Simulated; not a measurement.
## SCF questions for Ga4H4Cl7

System: Ga4H4Cl7, a small cell with a point defect and displaced atoms (not relaxed); the cell holds 15 atoms.

```yaml
crystal:
  lattice:
    - [6.25216, -0.02368, 0.01535]
    - [3.14886, -5.98840, -0.02881]
    - [0.58779, -0.06274, -9.84278]
  atoms:
    - { symbol: Ga, position: [0.28010, 0.79960, 0.43124] }
    - { symbol: Ga, position: [0.96150, 0.73664, 0.07917] }
    - { symbol: Ga, position: [0.65624, 0.26878, 0.57241] }
    - { symbol: Ga, position: [0.05692, 0.32310, 0.91468] }
    - { symbol: Cl, position: [0.93079, 0.78468, 0.41792] }
    - { symbol: Cl, position: [0.24184, 0.78045, 0.08042] }
    - { symbol: Cl, position: [0.76097, 0.21929, 0.92593] }
    - { symbol: Cl, position: [0.45824, 0.63933, 0.63922] }
    - { symbol: Cl, position: [0.93388, 0.62551, 0.85859] }
    - { symbol: Cl, position: [0.55426, 0.36998, 0.34838] }
    - { symbol: Cl, position: [0.07179, 0.37729, 0.15431] }
    - { symbol: H, position: [0.40824, 0.87448, 0.36785] }
    - { symbol: H, position: [0.72202, 0.85599, 0.13604] }
    - { symbol: H, position: [0.61542, 0.08317, 0.62209] }
    - { symbol: H, position: [0.27809, 0.10613, 0.86108] }
```

Numbers behind element symbols give the atom's place in this list.

Theory: DFT, PBE, PAW, plane waves, scalar-relativistic.

```
Plane-wave cutoff : 420 eV
k-point mesh      : 3×3×2 (Γ-centred)
Occupations       : Fermi–Dirac smearing, 0.05 eV
Spin              : off
```

The starting density is a sum of atomic densities corrected by a trained network, so it is already close to self-consistency.

Default run: converged in 18 iterations, with no gap on the k-mesh. The search for lower states is off, and runs that name a mixer don't switch to direct minimisation.

**Question.** What happens with direct minimisation (limit 150 iterations)?

**Answer.** Converged in 8 iterations: the same free energy.

**Question.** Outcome with Fermi–Dirac width 0.001 eV, no switch to direct minimisation (limit 80 iterations)?

**Answer.** Converged in 43 iterations: free energy shifted by +1.9 meV/atom, zero-width estimate shifted by +0.5 meV/atom, forces change by up to 0.035 eV/Å.

**Question.** Outcome with density-residual threshold 1e-11 eV?

**Answer.** Converged in 29 iterations: the same free energy.

**Question.** Rank these settings by the iterations they needed, fewest first.
A. linear mixing, β 0.3, no preconditioner
B. 1 band beyond the filled ones
C. Broyden, β 0.3, history 3, no preconditioner
D. direct minimisation

**Answer.** D (8), C (9), B (18), A (19).

Time and hardware: 7 timed runs behind this (inputs of 15 atoms) took 18 to 68 s of wall time each (median 33 s), on 2 threads of Intel Xeon at 2.5 GHz (Skylake/Cascade Lake). Launch command: `dft run input.yaml --threads 2 --pin off --max-ram 5120MiB --backend cpu --events-out ev --progress --plain --runs-dir out`. The hosts were shared, so the times are rough. The program was a development build.
